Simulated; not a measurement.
Input:

VCu$_{3}$S$_{4}$:
```xyz
8
Lattice="5.2431 0.0000 0.0000 0.0000 5.2431 0.0000 0.0000 0.0000 5.2431" Properties=species:S:1:pos:R:3 pbc="T T T"
V      0.0000     0.0000     0.0000
Cu     0.0000     2.6216     0.0000
Cu     2.6216     0.0000     0.0000
Cu     0.0000     0.0000     2.6216
S      3.9795     1.2636     3.9795
S      1.2636     1.2636     1.2636
S      1.2636     3.9795     3.9795
S      3.9795     3.9795     1.2636
```

This is the LDA-relaxed structure.

### Question
All from DFT-LDA with PAW potentials, unless another level is named. Estimate the Born charges (a third of the trace).

### Answer
V +1.18, Cu +0.12, S -0.38 e.

### Question
Predict the static dielectric constant ε0 (ions relaxed, cell fixed).

### Answer
8.20.

### Question
Predict the largest static χ(2) component.

### Answer
12 pm/V.

### Question
And the electronic dielectric constant ε∞ (DFPT)?

### Answer
7.83.

Space group P-43m. The workflow started from a Materials Project entry (that database holds measured and hypothetical structures alike); the Crystallography Open Database files this formula in space group No. 215, but the cells were not matched. Its standing as an ambient phase is unchecked. The LDA relaxation kept the symmetry of its start; phonons on a q-mesh show no instability. The run is not spin-polarised.

Potentials: the later of the program's two PAW sets.
